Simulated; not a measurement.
MgO (NiAs type, P6_3/mmc) under volume change, the unnamed program at the HSE06 level (PAW), shape and atoms relaxed at each volume.

```json
[
 {"V (Å³/atom)": "8.555", "E − E(relaxed) (meV/atom)": "45.1", "P (GPa)": "18.51", "gap on the k-mesh (eV)": "7.24"},
 {"V (Å³/atom)": "8.837", "E − E(relaxed) (meV/atom)": "19.0", "P (GPa)": "11.37", "gap on the k-mesh (eV)": "6.88"},
 {"V (Å³/atom)": "9.119", "E − E(relaxed) (meV/atom)": "4.5", "P (GPa)": "5.24", "gap on the k-mesh (eV)": "6.54"},
 {"V (Å³/atom)": "9.401", "E − E(relaxed) (meV/atom)": "0.0", "P (GPa)": "0.00", "gap on the k-mesh (eV)": "6.22"},
 {"V (Å³/atom)": "9.683", "E − E(relaxed) (meV/atom)": "4.1", "P (GPa)": "-4.51", "gap on the k-mesh (eV)": "5.93"},
 {"V (Å³/atom)": "9.965", "E − E(relaxed) (meV/atom)": "15.5", "P (GPa)": "-8.38", "gap on the k-mesh (eV)": "5.64"},
 {"V (Å³/atom)": "10.247", "E − E(relaxed) (meV/atom)": "33.2", "P (GPa)": "-11.70", "gap on the k-mesh (eV)": "5.38"}
]
```

Q: What does a third-order Birch–Murnaghan fit give for V₀, B₀ and B′?

A: V₀ = 9.40 Å³/atom, B₀ = 162 GPa, B′ = 4.1.

Q: How does the gap respond to pressure near equilibrium?

A: dE_g/d ln V ≈ -10.3 eV, so dE_g/dP = −(dE_g/d ln V)/B₀ ≈ 63 meV/GPa (for the gap sampled on this mesh).

The cell is a constructed one: a structure type filled with these elements; the Crystallography Open Database copy checked does not list it. It is not the phase usual at ambient conditions (space group No. 225). The cell was relaxed with HSE06 under the symmetry of its start; whether a distortion lowers the energy is not shown.

Potentials: the later of the program's two PAW sets.
